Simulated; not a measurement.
Si₂Mo (MoSi2 or CaC2 type), relaxed with r²SCAN (plane waves, PAW): a = b = 3.202 Å, c = 7.820 Å, α = β = γ = 90.00°.

| Property | Result |
|---|---|
| ΔH_f (eV/atom) | -0.47 |
| B₀ by P(V) fit (GPa) | 217 |
| highest Γ mode, no LO–TO term (cm⁻¹) | 441 |

**Question.** The same phase is relaxed and computed with LDA in the same code. What are the cell and these values now?

**Answer.** a = b = 3.1744 Å, c = 7.7780 Å, α = β = γ = 90.00°.

ΔH_f (eV/atom): -0.59
B₀ by P(V) fit (GPa): 225
highest Γ mode, no LO–TO term (cm⁻¹): 439

All cells were relaxed under the symmetry of their starts (and spin orders); stability against distortions was not tested throughout. Named crystals with no word on spin ran without spin polarisation. Scalar-relativistic: spin–orbit coupling is off unless named, which matters more the heavier the elements.

Potentials: the earlier of the program's two PAW sets. The files were generated under PBE; for other functionals the program regenerates the frozen cores, and for LDA and PBEsol the local potential too.

The program is a plane-wave DFT code.

Formation energies count from the lowest solids of the elements computed at the same level, not from gases.
